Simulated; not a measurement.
Consider the following.

CuLi4Nb6O18:
```xyz
29
Lattice="5.1515 0.0000 0.0000 -2.5757 4.4613 0.0000 0.0000 0.0000 13.9208" Properties=species:S:1:pos:R:3 pbc="T T T"
Cu     0.0000     0.0000     2.9222
Li     2.5757     1.4871     7.7560
Li     0.0000     2.9742     5.4231
Li     0.0000     2.9742    12.2769
Li     0.0000     0.0000    10.0387
Nb     0.0000     2.9742     2.3148
Nb     2.5757     1.4871     4.7158
Nb     0.0000     0.0000     7.0052
Nb     0.0000     2.9742     9.3070
Nb     2.5757     1.4871    11.6350
Nb     0.0000     0.0000    13.8326
O     -1.6150     3.2977     1.4689
O      1.0876     4.2111     1.4689
O     -0.9097     1.6443     3.7992
O      0.5274     1.4139     1.4689
O     -0.6969     4.4270     3.7992
O      1.6065     2.8513     3.7992
O      3.5010     0.2034     6.0899
O      1.0014     1.3276     6.0899
O      1.6471     3.1819     8.3889
O      3.2248     2.9303     6.0899
O     -0.6437     1.4439     8.3889
O     -1.0035     4.2968     8.3889
O      0.9413     1.6988    10.6885
O     -1.5752     2.7967    10.6885
O      1.6346     0.1510    12.9532
O      0.6339     4.4271    10.6885
O      1.8892     2.9702    12.9532
O      4.2034     1.3401    12.9532
```
The run is spin-polarised, in the one order tried: ferromagnetic.

This is the r²SCAN-relaxed structure.

Q: All from r²SCAN (plane waves, PAW), unless another level is named. Predict the Bader charges.

A: Cu +1.23, Li +0.90 to +0.91, Nb +2.83 to +2.90, O -1.27 to -1.14 e.

Space group P3. The start of the workflow was typed in or built on a structure type; neither database checked (COD, Materials Project) lists it. Whether it is the stable phase at ambient conditions was not checked. Symmetry was held in the r²SCAN relaxation; its stability against distortions is not shown here. Spin order of the final state: ferromagnetic, the only order run, not a proven ground state. Other orbital occupations within this spin state were not tried. No Hubbard U is applied.

Potentials: the later of the program's two PAW sets.
